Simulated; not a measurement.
BiTe in space group R-3m (No. 166; Bi on 3b, Te on 3a), PBE (plane waves, PAW), all energies at zero smearing, with the estimated change up to a 700 eV cutoff added, with one set of potentials and settings (totals compare only within such a set). Cell of 2 atoms (1 Bi, 1 Te): -19376.663 eV.

```json
[
 {"element": "Bi", "reference phase": "R-3m, 2 atoms in the cell", "E (eV/atom)": "-12396.5536"},
 {"element": "Te", "reference phase": "P3_221, 3 atoms in the cell", "E (eV/atom)": "-6979.9590"}
]
```

Formation energy per atom, worked out: (-19376.663 − 1×(-12396.5536) − 1×(-6979.9590))/2 = -0.075 eV/atom (-7 kJ per mol of atoms), at 0 K, without zero-point energy or fitted corrections.

The workflow started from a Materials Project entry (that database holds measured and hypothetical structures alike); the Crystallography Open Database copy checked does not list it. COD files the formula under space group No. 164, 225. Whether it is the stable phase at ambient conditions was not checked. Symmetry was held in the PBE relaxation; whether a distortion lowers the energy is not shown. The references are the lowest solids computed at this level, not always the standard phases. Spin–orbit coupling is left out wherever it is not named.

Potentials: the later of the program's two PAW sets.
